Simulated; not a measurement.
From formation energies to a reaction energy: Re2GeSe3

Method: DFT PBE, scalar-relativistic, plane waves, PAW. All cells share a 420 eV cutoff and Γ-centred k meshes spaced about 0.3 Å⁻¹ or finer (0.25 for metals, 2π included). No spin polarisation.

Formation energies are uncorrected and refer to the elements' standard structures at the same level.

All energies are static (0 K, no zero-point motion). No dispersion correction is applied, so the spacing and binding between layers, chains or molecules are poorly described (Re2GeSe3 P4mm, ReSe2 P-1). Spin–orbit coupling, which can matter for Re, is left out. The reference form of Se is held partly by dispersion forces, which this level lacks.

A trial structure of Re2GeSe3 (reached from: AlSi3W2 type (P4mm); relaxed: space group P4mm (No. 99), a = 3.035 Å, c = 13.114 Å) has a formation energy of 0.157 eV/atom. At its composition the lowest mixture among the elements and 4 reference phases computed alike (others may be missing) consists of these:

| phase | source | ΔE_f (eV/atom) |
| --- | --- | --- |
| Re (solid) | element | -0.002 |
| Ge (solid) | element | -0.003 |
| ReSe2 (P-1) | Materials Project | -0.402 |

The lowest database cells of Re (-0.002) and Ge (-0.003) lie slightly below the reference, hence the non-zero entries.

Task: Write the balanced decomposition and find its energy per atom, per formula unit and per mole of formula units.

Result: Balancing Re, Ge and Se gives 2 Re2GeSe3 → Re + 2 Ge + 3 ReSe2. The left side holds 12 atoms, and the products take 1/12 (Re), 2/12 (Ge) and 9/12 (ReSe2) of them. The mixture therefore lies at 1/12 × (-0.002) + 2/12 × (-0.003) + 9/12 × (-0.402) = -0.302 eV/atom. The reaction energy is -0.302 − (0.157) = -0.459 eV/atom. Times 6 atoms that is -2.754 eV per Re2GeSe3, and times 96.485 it is -266 kJ per mole of Re2GeSe3. Decomposition is downhill, so the trial structure is unstable against this mixture.
